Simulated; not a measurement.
The relaxed structure here is a generated cell of NiGe: the first start was made by placing the elements on the sites of a structure type, and the end was not matched to a known phase here, so it may be hypothetical.

The end point of a relaxation of NiGe. Computed with r2SCAN (plane waves to 500 eV, PAW, scalar-relativistic).

```xyz
6
Lattice="4.6001 0.0000 0.0000 0.0000 4.6001 0.0000 0.0000 0.0000 4.6001" Properties=species:S:1:pos:R:3 pbc="T T T"
Ge     0.0000     2.3001     2.3001
Ge     2.3001     2.3001     0.0000
Ge     2.3001     0.0000     2.3001
Ni     2.3001     0.0000     0.0000
Ni     0.0000     0.0000     2.3001
Ni     0.0000     2.3001     0.0000
```

**Question.** Determine the symmetry and give the standard cell with its independent sites.

**Answer.** Space group Pm-3m (No. 221); a = 4.600 Å, b = 4.600 Å, c = 4.600 Å, α = 90.00°, β = 90.00°, γ = 90.00°

```json
[
 {"atom": "Ge", "site": "3c", "symmetry": "4/mm.m", "x": "0.0000", "y": "0.5000", "z": "0.5000"},
 {"atom": "Ni", "site": "3d", "symmetry": "4/mm.m", "x": "0.0000", "y": "0.0000", "z": "0.5000"}
]
```

This is the AFLOW prototype AB_cP6_221_c_d (as in NbO).

**Question.** Give the shortest distances between elements (the closest pairs, up to four, under 3.6 Å).

**Answer.** Ge–Ni 2.30 Å; Ge–Ge 3.25 Å; Ni–Ni 3.25 Å.

```yaml
volume_per_atom: 16.22 Å³
band_gap: zero (metallic)
Density of states at the Fermi level: about 0.73 states/eV/atom (0.05 eV Fermi–Dirac broadening, 10×10×10 k-mesh)
magnetic_moment: zero (the starting moments vanished)
```

No spin polarisation in the result: the starting moments vanished. A magnetic state may lie lower.

The run could not lose the symmetry of its start, so the end can be a saddle point.

All atoms sit on sites fixed by symmetry, so only the cell could relax.
